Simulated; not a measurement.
With PBE (plane waves, PAW), SiS$_{2}$ in the orthorhombic phase (Ibam; S on 8j, Si on 4a) relaxes to a = 6.390 Å, b = 11.126 Å, c = 5.592 Å. S has 2 nearest neighbours from 2.15 Å (bent); Si has 4 nearest neighbours from 2.15 Å (tetrahedral). Its formation energy from the elements is -0.68 eV/atom, with no fitted shifts.

It is gapped at this level: 3.09 eV (indirect). Electrons at the band edge weigh 0.72, 1.4, 1.6 mₑ (principal values).

The bulk modulus is 1.1 GPa.

The PBE relaxation kept the symmetry of its start. The volume lies over 15 % above that of the usual cell of this phase: another minimum, or an error of the functional. A crystal of weakly bound chains computed without a dispersion correction: the cell and the soft elastic constants depend strongly on that. The references are the lowest solids computed at this level, not always the standard phases.

Potentials: the later of the program's two PAW sets.
